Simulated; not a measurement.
TiN (rock salt, space group No. 225) at seven volumes, LDA (plane waves, PAW), scaled uniformly. One row is withheld.

```
V (Å³/atom)  P (GPa)
-----------  -------
8.258          36.85
8.530          22.58
8.802          10.40
9.074           0.00
9.347          -8.88
9.619         -16.47
9.891              ?
```

Q: Fit the shown pressures and predict the withheld one.

A: Third-order Birch–Murnaghan: P = (3/2)B₀(x^(7/2) − x^(5/2))[1 + (3/4)(B′ − 4)(x − 1)] with x = (V₀/V)^(2/3). Least squares on the six rows gives V₀ = 9.074 Å³/atom, B₀ = 319.8 GPa, B′ = 4.25. At V = 9.891, x = 0.9441 and P = -22.96 GPa. The run itself gave -22.95 GPa.

Space group Fm-3m (rock salt). Symmetry was held in the LDA relaxation. The run is not spin-polarised.

Potentials: the earlier of the program's two PAW sets. The files were generated under PBE; for other functionals the program regenerates the frozen cores, and for LDA and PBEsol the local potential too.
